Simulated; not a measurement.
With DFT-PBEsol with PAW potentials, SiGe in the trigonal phase (R-3m; Ge on 3a, Si on 3b) relaxes to a = 2.859 Å, c = 14.062 Å. Ge has 12 nearest neighbours from 2.86 Å (cuboctahedral); Si has 12 nearest neighbours from 2.86 Å (cuboctahedral). Against the elements it lies at 0.42 eV/atom, with no fitted shifts.

Electronic character: metallic (no gap). Gap from PBEsol with spin–orbit coupling: none (metallic).

An equation-of-state fit gives a bulk modulus of 81.2 GPa. The relaxed-ion elastic constants in GPa are C11 = 95.9, C12 = 75.2, C13 = 68.3, C14 = -11.7, C33 = 106, C44 = 1.7. The highest mode at Γ lies at 191 cm⁻¹.

The start of the workflow was typed in or built on a structure type; neither database checked (COD, Materials Project) lists it. Its standing as an ambient phase is unchecked. The cell was relaxed with PBEsol under the symmetry of its start. At this level the phase is mechanically unstable. Its formation energy is positive at this level, so the cell may be metastable or incomplete. As this level gives no gap, shear constants depend on the k-mesh and smearing (Fermi–Dirac, 0.1 eV here). As this level gives no gap, phonon frequencies hold no LO–TO term and depend on the k-mesh and smearing (Fermi–Dirac, 0.1 eV here). On the denser mesh and wider smearing of the elastic run this cell carries a stress of 0.3 GPa. The references are the lowest solids computed at this level, not always the standard phases. Spin–orbit coupling is left out wherever it is not named.

Potentials: the earlier of the program's two PAW sets. The files were generated under PBE; for other functionals the program regenerates the frozen cores, and for LDA and PBEsol the local potential too.
